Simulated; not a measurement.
# Calculated ¹⁷O NMR of the central transition for ThH6N2O10

Cell: a measured structure from the Crystallography Open Database (COD) whose atoms were relaxed with PBE, the cell held.

Space group C2/c (No. 15); a = 14.0502, b = 8.9916, c = 5.9539 Å, β = 101.01°.

| site | Wyckoff | site symmetry | x | y | z |
| --- | --- | --- | --- | --- | --- |
| Th | 4e | 2 | 0.5000 | 0.8533 | 0.7500 |
| H3 | 8f | 1 | 0.6616 | 0.7272 | 0.1475 |
| H7 | 8f | 1 | 0.5794 | 0.6074 | 0.1113 |
| H11 | 8f | 1 | 0.3503 | 0.0626 | 0.5347 |
| N | 8f | 1 | 0.1711 | 0.1326 | 0.6587 |
| O19 | 8f | 1 | 0.4150 | 0.0336 | 0.5118 |
| O23 | 8f | 1 | 0.5907 | 0.7155 | 0.1078 |
| O27 | 8f | 1 | 0.5804 | 0.6022 | 0.6340 |
| O31 | 8f | 1 | 0.6993 | 0.7554 | 0.7513 |
| O35 | 8f | 1 | 0.2267 | 0.0433 | 0.5928 |

One atom of each set is listed; the run and its k-mesh use a cell of 38 atoms with edges of 8.34, 8.34, 5.95 Å.

All values are calculated (DFT, PBE, plane waves and PAW, scalar-relativistic, 420 eV cutoff, Γ-centred 3×3×4 k-points, Fermi–Dirac smearing 0.02 eV), not measured.

¹⁷O has I = 5/2 and Q = -25.58 mb (Pyykkö 2018); at 14.1 T its Larmor frequency is ν₀ = 81.4 MHz. Only the quadrupole interaction is simulated: positions count from each site's isotropic chemical shift, and J coupling is left out, as are shift anisotropy and dipolar coupling, which fast spinning averages.

Task: What does the ¹⁷O spectrum (fast magic-angle spinning) show for each site?

Result: 

```tsv
site	first shell	C_Q (MHz)	η	P_Q (MHz)	δ_QIS (ppm)	breadth (kHz)
O19	1 H at 0.98 Å; also 2 Th at 2.33–2.37 Å	-6.32	0.29	6.41	-37.1	6.93
O23	2 H at 0.98 Å, angle 105°; also 1 Th at 2.58 Å	8.47	0.74	9.22	-76.9	14.3
O27	1 N at 1.28 Å; also 1 H at 1.89 Å, 1 Th at 2.67 Å	-13.0	0.50	13.6	-167	31.6
O31	1 N at 1.26 Å; also 1 H at 1.94 Å, 1 Th at 2.93 Å	-12.7	0.65	13.6	-167	31.3
O35	1 N at 1.23 Å; also 1 H at 1.84 Å	-12.3	0.93	14.0	-177	32.1
```

δ_QIS = −(ν_Q²/30ν₀²)[I(I+1) − 3/4](1 + η²/3) × 10⁶ ppm with ν_Q = 3|C_Q|/[2I(2I−1)]; it falls as 1/B₀² in ppm, and the breadth as 1/B₀ in kHz.

The broadest static pattern spans 108 kHz. The table holds for spinning faster than that; slower spinning leaves sidebands.

At O27 and O31 V_zz points along its bond to N (within 2°) in each case. At O19 V_zz points along its bond to H (within 1°). At O23 V_zz stands upright on the plane of its two bonds (within 9°).

Cost: a run of the calculation behind this (38 atoms in its input) took 11 min of wall time on one thread of Arm Neoverse V1. The command was `dft run input.yaml --threads 1 --pin off --max-ram 3072MiB --backend cpu --events-out ev --progress --plain --runs-dir out`. The host was shared, and the program was a development build.
